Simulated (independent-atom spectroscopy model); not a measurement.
# BaTbAgS₃: electron backscattering and penetration

Material: BaTbAgS₃, density 5.452 g/cm³ (from a DFT-relaxed cell). Monte Carlo simulation with 6000 electron tracks, free-atom Dirac elastic cross sections and the Joy-Luo stopping power; no straggling, secondaries or channelling.

Beam tilt 0° from the normal.

| beam (keV) | backscatter coefficient | mean exit energy / beam energy | depth holding 99 % of tracks (nm) | median deposition depth (nm) | radius holding 90 % of exits (nm) |
| --- | --- | --- | --- | --- | --- |
| 7 | 0.37 | 0.72 | 330 | 98 | 170 |
| 20 | 0.38 | 0.73 | 1700 | 510 | 940 |
| 50 | 0.40 | 0.74 | 7600 | 2300 | 4300 |

Run: 3.0 s of CPU time on 1 thread of Intel(R) Xeon(R) Processor @ 2.60GHz (shared host), peak memory 0.87 GiB.
